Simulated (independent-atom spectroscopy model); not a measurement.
## X-ray reflectivity of Nb / GaN

Simulated: specular X-ray reflectivity by Parratt recursion with Névot-Croce roughness and Henke factors; no beam divergence or background; θ is the grazing angle of incidence, not 2θ. Photon energy 8047.8 eV; layers from the top.

```
layer  density (g/cm³)  thickness (nm)  roughness of its top (nm)
   Nb             7.99            5.89                       0.25
  GaN             6.15       substrate                       0.83
```

(θ (°), log₁₀ R): (0.100, -0.01), (0.150, -0.02), (0.200, -0.03), (0.250, -0.05), (0.300, -0.07), (0.350, -0.33), (0.400, -0.66), (0.450, -0.91), (0.500, -1.14), (0.550, -1.38), (0.600, -1.62), (0.650, -1.86), (0.700, -2.11), (0.750, -2.34), (0.800, -2.54), (0.850, -2.68), (0.900, -2.77), (0.950, -2.82), (1.000, -2.87), (1.050, -2.91), (1.100, -2.97), (1.150, -3.04), (1.200, -3.12), (1.250, -3.21), (1.300, -3.32), (1.350, -3.42), (1.400, -3.52), (1.450, -3.62), (1.500, -3.70), (1.550, -3.77), (1.600, -3.83), (1.650, -3.88), (1.700, -3.93), (1.750, -3.97), (1.800, -4.02), (1.850, -4.07), (1.900, -4.13), (1.950, -4.19), (2.000, -4.25), (2.050, -4.31), (2.100, -4.37), (2.150, -4.43), (2.200, -4.49), (2.250, -4.54), (2.300, -4.59), (2.350, -4.64), (2.400, -4.69), (2.450, -4.73), (2.500, -4.78), (2.550, -4.83), (2.600, -4.88), (2.650, -4.92), (2.700, -4.97), (2.750, -5.02), (2.800, -5.07), (2.850, -5.11), (2.900, -5.16), (2.950, -5.21), (3.000, -5.25), (3.050, -5.30)

The reflectivity stays below one half from 0.35° on. Away from its ends the grid shows no minima deeper than 0.02 in log₁₀ R, and log₁₀ R is -5.3 at 3.05°.
